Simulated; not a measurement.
N:
```cif
data_N4
_chemical_formula_sum 'N4'
_space_group_name_H-M_alt 'P 1'
_space_group_IT_number 1
_cell_length_a 4.08863
_cell_length_b 4.08863
_cell_length_c 5.33865
_cell_angle_alpha 90.000
_cell_angle_beta 90.000
_cell_angle_gamma 90.000
loop_
_space_group_symop_operation_xyz
  'x, y, z'
loop_
_atom_site_label
_atom_site_type_symbol
_atom_site_fract_x
_atom_site_fract_y
_atom_site_fract_z
_atom_site_occupancy
N1 N 0.90474 0.90474 0.00000 1
N2 N 0.09526 0.09526 0.00000 1
N3 N 0.59526 0.40474 0.50000 1
N4 N 0.40474 0.59526 0.50000 1
```

Relaxed with PBE+D3(BJ).

Q: Which orbitals make up the states near the band edges in plane-wave PAW PBE+D3(BJ)?

A: Top 1 eV of the valence band: N 2p 65 %, N 2s 31 %. Bottom 1 eV of the conduction band: N 2p 96 %. Projections are on Löwdin-orthogonalised atomic valence shells; empty p or d shells of many metals are not among them.

Q: Tabulate the density of states.

A: States/eV per cell of 4 atoms, in 0.25 eV bins, energy from the valence-band maximum.

| E (eV) | total | N 2p | N 2s |
|---|---|---|---|
| -3.95 | 0.00 | 0.00 | 0.00 |
| -3.70 | 9.37 | 4.07 | 5.29 |
| -3.45 | 6.63 | 2.79 | 3.83 |
| -3.20 | 0.00 | 0.00 | 0.00 |
| -2.95 | 0.00 | 0.00 | 0.00 |
| -2.70 | 0.00 | 0.00 | 0.00 |
| -2.45 | 0.00 | 0.00 | 0.00 |
| -2.20 | 0.00 | 0.00 | 0.00 |
| -1.95 | 2.85 | 2.76 | 0.02 |
| -1.70 | 13.70 | 13.26 | 0.17 |
| -1.45 | 15.40 | 15.16 | 0.04 |
| -1.20 | 0.04 | 0.04 | 0.00 |
| -0.95 | 0.07 | 0.05 | 0.02 |
| -0.70 | 0.69 | 0.46 | 0.20 |
| -0.45 | 2.68 | 1.76 | 0.80 |
| -0.20 | 10.68 | 6.95 | 3.36 |
| 0.05 | 1.89 | 1.22 | 0.60 |
| 0.30 | 0.00 | 0.00 | 0.00 |
| 0.55 | 0.00 | 0.00 | 0.00 |
| 0.80 | 0.00 | 0.00 | 0.00 |
| 1.05 | 0.00 | 0.00 | 0.00 |
| 1.30 | 0.00 | 0.00 | 0.00 |
| 1.55 | 0.00 | 0.00 | 0.00 |
| 1.80 | 0.00 | 0.00 | 0.00 |
| 2.05 | 0.00 | 0.00 | 0.00 |
| 2.30 | 0.00 | 0.00 | 0.00 |
| 2.55 | 0.00 | 0.00 | 0.00 |
| 2.80 | 0.00 | 0.00 | 0.00 |
| 3.05 | 0.00 | 0.00 | 0.00 |
| 3.30 | 0.00 | 0.00 | 0.00 |
| 3.55 | 0.00 | 0.00 | 0.00 |
| 3.80 | 0.00 | 0.00 | 0.00 |
| 4.05 | 0.00 | 0.00 | 0.00 |
| 4.30 | 0.00 | 0.00 | 0.00 |
| 4.55 | 0.00 | 0.00 | 0.00 |
| 4.80 | 0.00 | 0.00 | 0.00 |
| 5.05 | 0.00 | 0.00 | 0.00 |
| 5.30 | 0.00 | 0.00 | 0.00 |
| 5.55 | 0.00 | 0.00 | 0.00 |
| 5.80 | 0.00 | 0.00 | 0.00 |
| 6.05 | 0.00 | 0.00 | 0.00 |
| 6.30 | 0.00 | 0.00 | 0.00 |
| 6.55 | 0.00 | 0.00 | 0.00 |
| 6.80 | 0.00 | 0.00 | 0.00 |
| 7.05 | 0.25 | 0.24 | 0.00 |
| 7.30 | 0.93 | 0.90 | 0.00 |
| 7.55 | 2.50 | 2.40 | 0.00 |
| 7.80 | 10.45 | 10.06 | 0.01 |
| 8.05 | 6.67 | 6.50 | 0.00 |
| 8.30 | 8.07 | 7.93 | 0.01 |
| 8.55 | 2.56 | 2.53 | 0.00 |
| 8.80 | 0.57 | 0.57 | 0.00 |
| 9.05 | 0.00 | 0.00 | 0.00 |
| 9.30 | 0.00 | 0.00 | 0.00 |
| 9.55 | 0.00 | 0.00 | 0.00 |
| 9.80 | 0.00 | 0.00 | 0.00 |
| 10.05 | 0.00 | 0.00 | 0.00 |
| 10.30 | 0.00 | 0.00 | 0.00 |
| 10.55 | 0.00 | 0.00 | 0.00 |
| 10.80 | 0.00 | 0.00 | 0.00 |
| 11.05 | 0.02 | 0.00 | 0.00 |
| 11.30 | 0.84 | 0.06 | 0.02 |
| 11.55 | 1.25 | 0.12 | 0.05 |
| 11.80 | 1.62 | 0.16 | 0.07 |

Space group P4_2/mnm. The workflow started from a Materials Project entry (that database holds measured and hypothetical structures alike); the Crystallography Open Database copy checked does not list it. It is not the usual solid phase (space group No. 205). The PBE+D3(BJ) relaxation kept the symmetry of its start; its stability against distortions is not shown here. The substance is a gas or liquid at ambient conditions.

Potentials: the later of the program's two PAW sets.
